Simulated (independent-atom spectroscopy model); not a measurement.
# X-ray fluorescence of Y₂BiO₂

Material: Y₂BiO₂, density 6.889 g/cm³ (from a DFT-relaxed cell). Calculated with the Sherman equation for a thick sample under monochromatic light: primary fluorescence only, ideal detector. Only a fixed set of main lines is modelled (Kα, Kβ; from Sc Lℓ, Lη, Lα, Lβ1-4,6,15, Lγ1-3; from Gd Mα and Mβ, which are rough), and Siegbahn partners within 80 eV are merged at their weighted mean. Lines under 1 keV or 0.3 % are left out.

Input settings:

```yaml
task: "xrf"
elements: ["Y", "Bi", "O"]
counts: [2, 1, 2]
density: 6.889   # g/cm^3
photon_energy: 22.163   # keV
incidence_angle: 45   # deg
take_off_angle: 45   # deg
```

Conditions: 22.163 keV photons, incidence 45°, take-off 45° from the surface.

| energy (keV) | assignment | relative intensity | depth (μm) |
| --- | --- | --- | --- |
| 1.922 | Y Lα1,2 | 0.38 | 0.86 |
| 2.422 | Bi Mα1,2 | 0.44 | 0.60 |
| 9.419 | Bi Lℓ | 1.6 | 6.0 |
| 10.731 | Bi Lα2 | 3.7 | 7.4 |
| 10.839 | Bi Lα1 | 32.9 | 7.6 |
| 11.712 | Bi Lη | 0.65 | 8.5 |
| 12.480 | Bi Lβ6 | 0.59 | 9.2 |
| 12.691 | Bi Lβ4 | 2.6 | 9.4 |
| 12.976 | Bi Lβ2,15 | 9.1 | 9.7 |
| 13.024 | Bi Lβ1 | 27.1 | 9.7 |
| 13.211 | Bi Lβ3 | 2.9 | 9.9 |
| 14.933 | Y Kα1,2 | 100.0 | 8.2 |
| 15.248 | Bi Lγ1 | 4.9 | 8.5 |
| 15.582 | Bi Lγ2 | 0.61 | 8.7 |
| 15.709 | Bi Lγ3 | 0.73 | 8.8 |
| 16.734 | Y Kβ1,3 | 15.1 | 7.7 |
| 17.013 | Y Kβ2 | 2.1 | 7.9 |

The depth is the 1/e sampling depth of each line in this geometry.

No peak is listed for O: its lines are not excited, lie outside the range or fall under the cut.
